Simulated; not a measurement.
Values for one crystal, relaxed and computed with an electronic-structure code at the PBE level (PAW); other levels are named.

- Volume per atom: 34.48 Å³
- Band gap: 2.33 eV (direct)
- Valence-band maximum: at Γ
- Formation energy from the elements (no fitted shifts): -0.88 eV/atom
- Conduction-band minimum: at Γ

### Question
Pick the material that matches.
A. GaP, zinc blende
B. MgTe, zinc blende
C. CdSe, wurtzite
D. SnTe, rock salt

### Answer
B, MgTe, zinc blende

Space group F-43m (zinc blende). Symmetry was held in the PBE relaxation. The references are the lowest solids computed at this level, not always the standard phases. Spin–orbit coupling is left out wherever it is not named.

Potentials: the earlier of the program's two PAW sets.
